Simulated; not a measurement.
TiAl₃, in the lowest of the structures calculated here: I4/mmm (No. 139), tI8; a = b = 3.824 Å, c = 8.560 Å, α = β = γ = 90.00°; Al 2b (0.000, 0.000, 0.500); Al 4d (0.000, 0.500, 0.250); Ti 2a (0.000, 0.000, 0.000). Calculation: r2SCAN (plane waves to 500 eV, PAW, scalar-relativistic). Element references, the lowest calculated here: Ti (P6/mmm, not the ambient form), Al (Fm-3m).

Problem. What formation energy of this I4/mmm form of TiAl3 from the elements does r2SCAN give?

Solution. -0.43 eV/atom.

Problem. Over what range of chemical potentials is TiAl3 stable among the phases calculated here? Give the corners of its window as Δμ = μ − μ(element).

Solution. 
| in equilibrium with | Δμ(Al) (eV) | Δμ(Ti) (eV) |
|---|---|---|
| Al | 0.0 | -1.7 |
| TiAl | -0.4 | -0.5 |

TiAl2 was calculated only in a hypothetical Cmcm structure, which is not stable here. The real, tetragonal TiAl2 lies between TiAl3 and TiAl and would narrow the window on the Al-poor side.

At every corner Σ nΔμ equals the formation energy, about -1.7 eV per formula unit; the corners carry the error of several atoms' energies, a few 0.01 eV.

Static energies, no anion corrections, no zero-point energy. The formation energy per atom is rounded to 0.01 eV, the chemical potentials to 0.1 eV. The compounds carry no spin polarisation.
